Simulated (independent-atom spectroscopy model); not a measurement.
Simulated: specular X-ray reflectivity by Parratt recursion with Névot-Croce roughness and Henke factors; no beam divergence or background; θ is the grazing angle of incidence, not 2θ. Photon energy 8047.8 eV (λ = 1.5406 Å).

Task: A film of In₂O₃ lies on Si (density 2.33 g/cm³, roughness 0.83 nm). What thickness, density and surface roughness give this curve?

| θ (°) | log₁₀ R |
| --- | --- |
| 0.1 | -0.02 |
| 0.15 | -0.04 |
| 0.2 | -0.06 |
| 0.25 | -0.14 |
| 0.3 | -0.26 |
| 0.35 | -0.45 |
| 0.4 | -0.74 |
| 0.45 | -1.14 |
| 0.5 | -1.70 |
| 0.55 | -2.44 |
| 0.6 | -2.67 |
| 0.65 | -2.40 |
| 0.7 | -2.31 |
| 0.75 | -2.37 |
| 0.8 | -2.54 |
| 0.85 | -2.81 |
| 0.9 | -3.20 |
| 0.95 | -3.71 |
| 1 | -3.99 |
| 1.05 | -3.78 |
| 1.1 | -3.63 |
| 1.15 | -3.60 |
| 1.2 | -3.67 |
| 1.25 | -3.84 |
| 1.3 | -4.11 |
| 1.35 | -4.47 |
| 1.4 | -4.88 |
| 1.45 | -5.03 |
| 1.5 | -4.90 |
| 1.55 | -4.80 |
| 1.6 | -4.80 |
| 1.65 | -4.88 |
| 1.7 | -5.05 |
| 1.75 | -5.30 |
| 1.8 | -5.62 |
| 1.85 | -5.95 |
| 1.9 | -6.10 |
| 1.95 | -6.06 |
| 2 | -6.02 |
| 2.05 | -6.04 |
| 2.1 | -6.14 |
| 2.15 | -6.30 |
| 2.2 | -6.53 |
| 2.25 | -6.81 |
| 2.3 | -7.09 |
| 2.35 | -7.26 |
| 2.4 | -7.30 |
| 2.45 | -7.32 |
| 2.5 | -7.38 |
| 2.55 | -7.49 |

Result: The curve was made with thickness 9.56 nm, density 6.2 g/cm³ and roughness 0.72 nm. In a fit the fringe spacing fixes the thickness, the fringe contrast, and the critical angle where the film's is the higher one, the density, and the decay at high angle the roughness. Three successive clear minima on this grid, from 1° to 1.9°, give λ/(2Δsin θ) ≈ 9.8 nm without a refraction correction.
